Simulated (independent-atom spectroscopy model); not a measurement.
Microprobe k-ratios of B₂O₃

Material: B₂O₃, density 2.554 g/cm³ (from a cell in the Crystallography Open Database). Simulated microprobe data: single-scattering Monte Carlo (8000 tracks, Dirac elastic cross sections, Joy-Luo stopping), k-ratios against notional pure-element standards, absorption on the way out, no fluorescence or Coster-Kronig feeding. H to Be give no line. Absorption of lines under 1 keV comes from tables that are poor there, so their k-ratios are uncertain by tens of per cent; lines near an edge of the matrix are ill-defined too.

Input settings:

```yaml
task: "epma"
elements: ["B", "O"]
counts: [2, 3]
density: 2.554   # g/cm^3
beam_energy: 10.0   # keV
take_off_angle: 40   # deg
```

Beam 10 keV at normal incidence, take-off angle 40°.

| line | mass share (%) | k-ratio | k / mass fraction | escaping fraction | mean depth (nm) |
| --- | --- | --- | --- | --- | --- |
| B Kα | 31.1 | 0.130 | 0.42 | 0.21 | 430 |
| O Kα | 68.9 | 0.519 | 0.75 | 0.62 | 410 |

Run: 0.33 s of CPU time on 1 thread of Intel(R) Xeon(R) Processor @ 2.60GHz (shared host), peak memory 0.87 GiB. The time includes the standards where they had not yet been cached.
